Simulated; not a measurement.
The calculation used DFT PBE, scalar-relativistic, plane waves, PAW. Settings: cutoff 420 eV, Γ-centred meshes spaced at most about 0.3 Å⁻¹, and about 0.25 Å⁻¹ or finer for metals (2π included), Gaussian smearing. Collinear spin in cells that started with moments and kept them past the coarse steps, no spin elsewhere.

All energies are static (0 K, no zero-point motion). All come from trial cells, and lower structures may exist.

Question: Which of these relaxed structures of SiNiMo is the lowest in energy?
A. Space group P6_3/mmc (No. 194), hexagonal, a = 4.363 Å, c = 5.252 Å. Si is surrounded by 3 Mo at 2.52 Å, 3 Ni at 2.52 Å and 2 Si at 2.63 Å; Ni is surrounded by 3 Si at 2.52 Å and 5 Mo at 2.52–2.63 Å; around Mo lie 3 Si at 2.52 Å and 5 Ni at 2.52–2.63 Å.
B. Space group P6/mmm (No. 191), hexagonal, a = 4.377 Å, c = 5.026 Å. Si is surrounded by 2 Mo at 2.51 Å, 3 Si at 2.53 Å and 6 Ni at 2.82 Å; around Ni lie 2 Ni at 2.50–2.53 Å, 6 Si at 2.82 Å and 6 Mo at 2.83 Å; around Mo lie 2 Si at 2.51 Å, 3 Mo at 2.53 Å and 6 Ni at 2.83 Å.

Answer: B. It has space group P6/mmm (No. 191); the next, A, with space group P6_3/mmc (No. 194), lies 104 meV/atom higher. Largest moments: B no spin, A 0.6 μB. Counting Si atoms around Mo and Ni (those within 1.25 times the shortest such distance or 1.15 times the sum of covalent radii; the shortest distance is added where it is long for a bond), the lowest has Ni 6 from 2.8 Å, Mo 2 and the next has Ni 3, Mo 3. The lowest holds Si–Si nets (shortest 2.53 Å); in the next the shortest Si–Si distance is 2.63 Å, near bonding range too. Even the lowest lies +0.27 eV/atom against the elements.

Another magnetic order may lie lower. Trial moments died out on the coarse mesh in P6/mmm; another magnetic start might hold. Cells relaxed within their symmetry can be saddle points. Some candidate types were left out of the draw beforehand, so a known form may be missing.

Wall time of the runs with 6 atoms in the input, where recorded: PBE single point, 19 s; PBE cell relaxation (2 runs), 1.9 to 3.1 min each. They ran on one thread of Arm Neoverse V1. Launch command: `dft run input.yaml --threads 1 --pin off --max-ram 2560MiB --backend cpu --events-out ev --progress --plain --runs-dir out`. Each time covers all that its run computed. The hosts were shared with other jobs. The program was a development build.
